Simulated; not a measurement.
Simulated powder pattern, Cu Kα, λ = 1.54184 Å (kinematic, ideal powder, no thermal factors, no anomalous dispersion; the 30 strongest lines at most, above 1 %, up to 2θ = 90°):

```json
[
 {"2θ (°)": "26.76", "d (Å)": "3.331", "I/Imax (%)": "14"},
 {"2θ (°)": "30.43", "d (Å)": "2.938", "I/Imax (%)": "19"},
 {"2θ (°)": "34.51", "d (Å)": "2.599", "I/Imax (%)": "48"},
 {"2θ (°)": "39.78", "d (Å)": "2.266", "I/Imax (%)": "100"},
 {"2θ (°)": "46.67", "d (Å)": "1.946", "I/Imax (%)": "38"},
 {"2θ (°)": "52.71", "d (Å)": "1.737", "I/Imax (%)": "29"},
 {"2θ (°)": "60.08", "d (Å)": "1.540", "I/Imax (%)": "2.8"},
 {"2θ (°)": "61.34", "d (Å)": "1.511", "I/Imax (%)": "17"},
 {"2θ (°)": "62.08", "d (Å)": "1.495", "I/Imax (%)": "9.5"},
 {"2θ (°)": "63.32", "d (Å)": "1.469", "I/Imax (%)": "1.8"},
 {"2θ (°)": "64.54", "d (Å)": "1.444", "I/Imax (%)": "15"},
 {"2θ (°)": "73.01", "d (Å)": "1.296", "I/Imax (%)": "20"},
 {"2θ (°)": "77.77", "d (Å)": "1.228", "I/Imax (%)": "8.9"},
 {"2θ (°)": "78.22", "d (Å)": "1.222", "I/Imax (%)": "4.8"},
 {"2θ (°)": "85.09", "d (Å)": "1.140", "I/Imax (%)": "14"},
 {"2θ (°)": "85.75", "d (Å)": "1.133", "I/Imax (%)": "3.9"},
 {"2θ (°)": "86.85", "d (Å)": "1.121", "I/Imax (%)": "3.1"},
 {"2θ (°)": "87.95", "d (Å)": "1.110", "I/Imax (%)": "3.3"}
]
```

The pattern belongs to a structure relaxed with PBE in a plane-wave PAW code.

Question: Which of these materials gives this?
A) NbAs, I4_1md (Nb on 4a, As on 4a)
B) AlNi, CsCl type
C) HfC, rock salt
D) TaAs, I4_1md (Ta on 4a, As on 4a)

Answer: A, NbAs, I4_1md (Nb on 4a, As on 4a)

Question: Give the lattice parameters.

Answer: a = 3.473 Å, c = 11.750 Å.

The PBE relaxation kept the symmetry of its start; of distortions, only those at the zone centre were tested. No spin polarisation was allowed.

Potentials: the later of the program's two PAW sets.
